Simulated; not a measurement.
Input:

BP:
```xyz
8
Lattice="5.5324 0.0000 0.0000 0.0000 5.5324 0.0000 0.0000 0.0000 3.1874" Properties=species:S:1:pos:R:3 pbc="T T T"
B      0.9870     0.9870     0.0000
B      4.5453     4.5453     0.0000
P      4.5326     0.9998     0.0000
P      0.9998     4.5326     0.0000
P      3.7660     3.7660     1.5937
P      1.7664     1.7664     1.5937
B      1.7792     3.7532     1.5937
B      3.7532     1.7792     1.5937
```

This is the PBEsol-relaxed structure. Tensor components refer to the Cartesian frame of this cell.

Problem. All from PBEsol in a plane-wave PAW code, unless another level is named. Estimate the electron effective mass.

Solution. 0.32, 0.32, 0.46 mₑ (principal values).

Problem. Give the hole effective mass, band 2 of 2 at the edge.

Solution. 0.23 along x, 0.71 along z (mₑ).

Problem. Predict the band gap.

Solution. 0.26 eV (indirect).

Problem. Predict the formation energy from the elements (no fitted shifts).

Solution. -0.30 eV/atom.

Space group P4_2/mnm. The start of the workflow was typed in or built on a structure type; neither database checked (COD, Materials Project) lists it. It is not the phase usual at ambient conditions (space group No. 216). Symmetry was held in the PBEsol relaxation; phonons on a q-mesh show no instability. The references are the lowest solids computed at this level, not always the standard phases.

Potentials: the earlier of the program's two PAW sets. The files were generated under PBE; for other functionals the program regenerates the frozen cores, and for LDA and PBEsol the local potential too.
